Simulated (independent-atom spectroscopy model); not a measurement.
# X-ray reflectivity of CdTe / Si

Simulated: specular X-ray reflectivity by Parratt recursion with Névot-Croce roughness and Henke factors; no beam divergence or background; θ is the grazing angle of incidence, not 2θ. Photon energy 8047.8 eV; layers from the top.

```
layer  density (g/cm³)  thickness (nm)  roughness of its top (nm)
 CdTe             5.11            2.18                       0.24
   Si             2.33       substrate                       0.73
```

```tsv
θ (°)	log₁₀ R
0.1	-0.03
0.15	-0.05
0.2	-0.09
0.25	-0.79
0.3	-1.22
0.35	-1.49
0.4	-1.69
0.45	-1.86
0.5	-2.00
0.55	-2.13
0.6	-2.26
0.65	-2.37
0.7	-2.48
0.75	-2.58
0.8	-2.69
0.85	-2.79
0.9	-2.89
0.95	-2.99
1	-3.08
1.05	-3.18
1.1	-3.28
1.15	-3.38
1.2	-3.48
1.25	-3.57
1.3	-3.67
1.35	-3.77
1.4	-3.86
1.45	-3.96
1.5	-4.05
1.55	-4.13
1.6	-4.22
1.65	-4.30
1.7	-4.38
1.75	-4.45
1.8	-4.52
1.85	-4.58
1.9	-4.64
1.95	-4.69
2	-4.75
2.05	-4.80
2.1	-4.84
2.15	-4.89
2.2	-4.93
2.25	-4.98
2.3	-5.02
2.35	-5.07
2.4	-5.11
2.45	-5.15
2.5	-5.20
2.55	-5.24
```

The reflectivity stays below one half from 0.25° on. Away from its ends the grid shows no minima deeper than 0.02 in log₁₀ R, and log₁₀ R is -5.2 at 2.55°.
